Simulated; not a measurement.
According to r²SCAN in a plane-wave PAW code, Al$_{2}$Pt in the fluorite or antifluorite type structure (Fm-3m) relaxes to a = 5.904 Å. Pt has 8 nearest neighbours from 2.56 Å (cubic). Its formation energy from the elements is -0.97 eV/atom, with no fitted shifts.

Electronic character: metallic (no gap). Gap from r²SCAN with spin–orbit coupling: none (metallic).

The bulk modulus is 142 GPa. The relaxed-ion elastic constants in GPa are C11 = 191, C12 = 117, C44 = 49.9. The elastic constants imply a Debye temperature near 305 K. The highest mode at Γ lies at 296 cm^-1. Bader charges are Pt -3.94, Al +1.97 e.

The r²SCAN relaxation kept the symmetry of its start; of distortions, only those at the zone centre were tested. No spin polarisation was allowed. As this level gives no gap, shear constants depend on the k-mesh and smearing (Fermi–Dirac, 0.1 eV here). As this level gives no gap, phonon frequencies hold no LO–TO term and depend on the k-mesh and smearing (Fermi–Dirac, 0.1 eV here). The references are the lowest solids computed at this level, not always the standard phases. Scalar-relativistic: spin–orbit coupling is off unless named, which matters more the heavier the elements.

Potentials: the later of the program's two PAW sets.
